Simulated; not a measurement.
Data:

CaCu5:
```
CELL_PARAMETERS angstrom
      5.12367     0.00000     0.00000
     -2.56184     4.43723     0.00000
      0.00000     0.00000     4.04625
ATOMIC_POSITIONS crystal
  Ca 0.00000 0.00000 0.00000
  Cu 0.33333 0.66667 0.00000
  Cu 0.66667 0.33333 0.00000
  Cu 0.50000 0.00000 0.50000
  Cu 0.50000 0.50000 0.50000
  Cu 0.00000 0.50000 0.50000
```

This is the PBE-relaxed structure.

Q: All from PBE in a plane-wave PAW code, unless another level is named. Predict the formation energy from the elements (no fitted shifts).

A: -0.13 eV/atom.

Q: What about the density of states at the Fermi level?

A: 0.40 states/eV per atom (mean over ±0.08 eV).

Space group P6/mmm. A made-up cell: these elements were put on the sites of a structure type; the Crystallography Open Database copy checked does not list it. Whether it is the stable phase at ambient conditions was not checked. The PBE relaxation kept the symmetry of its start; whether a distortion lowers the energy is not shown. No spin polarisation was allowed. The references are the lowest solids computed at this level, not always the standard phases.

Potentials: the later of the program's two PAW sets.
